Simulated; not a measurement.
ZnS:
```xyz
6
Lattice="1.8919 1.0923 9.2999 -1.8919 1.0923 9.2999 0.0000 -2.1846 9.2999" Properties=species:S:1:pos:R:3 pbc="T T T"
Zn     0.0000     0.0000     0.0004
Zn     0.0000     0.0000    21.6976
Zn     0.0000     0.0000    15.4962
S      0.0000     0.0000    25.5765
S      0.0000     0.0000    13.1735
S      0.0000     0.0000    19.3792
```

Relaxed with the unnamed program at the PBEsol level (PAW). Indices refer to the conventional cell of R3m, a = b = 3.784 Å, c = 27.900 Å, α = β = 90.00°, γ = 120.00°.

Problem. Simulate the powder diffraction pattern (Co Kα, λ = 1.79026 Å; lines above 1 %) up to 2θ = 90°.

Solution. Simulated powder pattern, Co Kα, λ = 1.79026 Å (kinematic, ideal powder, no thermal factors, no anomalous dispersion; the 30 strongest lines at most, above 1 %, up to 2θ = 90°):

```json
[
 {"2θ (°)": "31.93", "d (Å)": "3.254", "I/Imax (%)": "99", "hkl": "(1 0 -1 1)"},
 {"2θ (°)": "32.59", "d (Å)": "3.190", "I/Imax (%)": "33", "hkl": "(0 1 -1 2)"},
 {"2θ (°)": "33.57", "d (Å)": "3.100", "I/Imax (%)": "85", "hkl": "(0009)"},
 {"2θ (°)": "35.13", "d (Å)": "2.966", "I/Imax (%)": "100", "hkl": "(1 0 -1 4)"},
 {"2θ (°)": "36.94", "d (Å)": "2.826", "I/Imax (%)": "47", "hkl": "(0 1 -1 5)"},
 {"2θ (°)": "41.42", "d (Å)": "2.531", "I/Imax (%)": "4.2", "hkl": "(1 0 -1 7)"},
 {"2θ (°)": "44.03", "d (Å)": "2.388", "I/Imax (%)": "15", "hkl": "(0 1 -1 8)"},
 {"2θ (°)": "49.84", "d (Å)": "2.124", "I/Imax (%)": "23", "hkl": "(1 0 -1 10)"},
 {"2θ (°)": "53.01", "d (Å)": "2.006", "I/Imax (%)": "9.9", "hkl": "(0 1 -1 11)"},
 {"2θ (°)": "56.48", "d (Å)": "1.892", "I/Imax (%)": "99", "hkl": "(1 1 -2 0)"},
 {"2θ (°)": "59.81", "d (Å)": "1.795", "I/Imax (%)": "56", "hkl": "(1 0 -1 13)"},
 {"2θ (°)": "63.43", "d (Å)": "1.703", "I/Imax (%)": "39", "hkl": "(0 1 -1 14)"},
 {"2θ (°)": "66.36", "d (Å)": "1.636", "I/Imax (%)": "11", "hkl": "(0 2 -2 1)"},
 {"2θ (°)": "66.75", "d (Å)": "1.627", "I/Imax (%)": "4.0", "hkl": "(2 0 -2 2)"},
 {"2θ (°)": "67.32", "d (Å)": "1.615", "I/Imax (%)": "66", "hkl": "(1 1 -2 9)"},
 {"2θ (°)": "68.28", "d (Å)": "1.595", "I/Imax (%)": "14", "hkl": "(0 2 -2 4)"},
 {"2θ (°)": "69.42", "d (Å)": "1.572", "I/Imax (%)": "7.9", "hkl": "(2 0 -2 5)"},
 {"2θ (°)": "70.55", "d (Å)": "1.550", "I/Imax (%)": "2.6", "hkl": "(0 0 0 18)"},
 {"2θ (°)": "71.11", "d (Å)": "1.539", "I/Imax (%)": "1.5", "hkl": "(1 0 -1 16)"},
 {"2θ (°)": "74.26", "d (Å)": "1.483", "I/Imax (%)": "3.2", "hkl": "(2 0 -2 8)"},
 {"2θ (°)": "75.18", "d (Å)": "1.467", "I/Imax (%)": "1.8", "hkl": "(0 1 -1 17)+(1 1 -2 12)"},
 {"2θ (°)": "78.63", "d (Å)": "1.413", "I/Imax (%)": "5.8", "hkl": "(0 2 -2 10)"},
 {"2θ (°)": "81.15", "d (Å)": "1.376", "I/Imax (%)": "2.8", "hkl": "(2 0 -2 11)"},
 {"2θ (°)": "83.83", "d (Å)": "1.340", "I/Imax (%)": "1.2", "hkl": "(1 0 -1 19)"},
 {"2θ (°)": "86.84", "d (Å)": "1.302", "I/Imax (%)": "20", "hkl": "(0 2 -2 13)"}
]
```

The workflow started from a Materials Project entry (that database holds measured and hypothetical structures alike); the Crystallography Open Database files this formula in space group No. 160, but the cells were not matched. It is not the phase usual at ambient conditions (space group No. 186, 216). The PBEsol relaxation kept the symmetry of its start; whether a distortion lowers the energy is not shown.

Potentials: the later of the program's two PAW sets.
